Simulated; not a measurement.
AlGa$_{3}$N$_{4}$:
```cif
data_AlGa3N4
_chemical_formula_sum 'Ga3 N4 Al1'
_space_group_name_H-M_alt 'P3m1'
_space_group_IT_number 156
_space_group_name_Hall 'P 3 -2"'
_cell_length_a 3.16467
_cell_length_b 3.16467
_cell_length_c 10.28331
_cell_angle_alpha 90.000
_cell_angle_beta 90.000
_cell_angle_gamma 120.000
loop_
_atom_site_label
_atom_site_type_symbol
_atom_site_symmetry_multiplicity
_atom_site_Wyckoff_symbol
_atom_site_fract_x
_atom_site_fract_y
_atom_site_fract_z
_atom_site_occupancy
Ga1 Ga 1 c 0.66667 0.33333 0.00288 1
N1 N 1 c 0.66667 0.33333 0.19292 1
Ga2 Ga 1 a 0.00000 0.00000 0.25549 1
N2 N 1 a 0.00000 0.00000 0.44560 1
Ga3 Ga 1 c 0.66667 0.33333 0.50855 1
N3 N 1 c 0.66667 0.33333 0.69911 1
Al1 Al 1 a 0.00000 0.00000 0.75487 1
N4 N 1 a 0.00000 0.00000 0.93926 1
```

Relaxed with PBEsol.

Question: Decompose the optical modes at the zone centre into irreducible representations, and say which are infrared and Raman allowed.

Answer: Point group 3m: Γ_opt = 7A1 + 7E. Infrared: A1, E. Raman: A1, E.

Question: Assign frequencies (DFPT, PBEsol (plane waves, PAW); without the LO–TO term).

Answer: E 106, E 117, E 173, A1 231, A1 265, A1 393, A1 547, E 551, E 556, E 562, E 622, A1 683, A1 706, A1 756 cm⁻¹.

The start of the workflow was typed in or built on a structure type; neither database checked (COD, Materials Project) lists it. Whether it is the stable phase at ambient conditions was not checked. Symmetry was held in the PBEsol relaxation; its stability against distortions is not shown here.

Potentials: the earlier of the program's two PAW sets. The files were generated under PBE; for other functionals the program regenerates the frozen cores, and for LDA and PBEsol the local potential too.
